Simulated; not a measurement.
TiBr2 (CdI2 type, P-3m1) at seven volumes, the unnamed program at the LDA level (PAW), shape and atoms relaxed at each. One row is withheld.

| V (Å³/atom) | P (GPa) |
|---|---|
| 19.604 | 4.29 |
| 20.250 | 2.40 |
| 20.896 | 0.98 |
| 21.543 | 0.00 |
| 22.189 | -0.65 |
| 22.835 | -0.95 |
| 23.481 | ? |

Task: Fit the shown pressures and predict the withheld one.

Result: P = (3/2)B₀(x^(7/2) − x^(5/2))[1 + (3/4)(B′ − 4)(x − 1)] with x = (V₀/V)^(2/3). Least squares on the six rows gives V₀ = 21.553 Å³/atom, B₀ = 25.8 GPa, B′ = 13.33. At V = 23.481, x = 0.9445 and P = -1.14 GPa. The run itself gave -1.04 GPa.

The workflow started from an entry of the Crystallography Open Database (COD). Whether it is the stable phase at ambient conditions was not checked. Symmetry was held in the LDA relaxation; of distortions, only those at the zone centre were tested. No spin polarisation was allowed, though Ti²⁺ (d²) can carry a moment: the curve is that of the non-magnetic state. The volume lies well below that of the usual cell of this phase: the missing moments and the overbinding of LDA may both play a part. A crystal of weakly bound layers computed without a dispersion correction: the cell and the soft elastic constants depend strongly on that.

Potentials: the later of the program's two PAW sets.
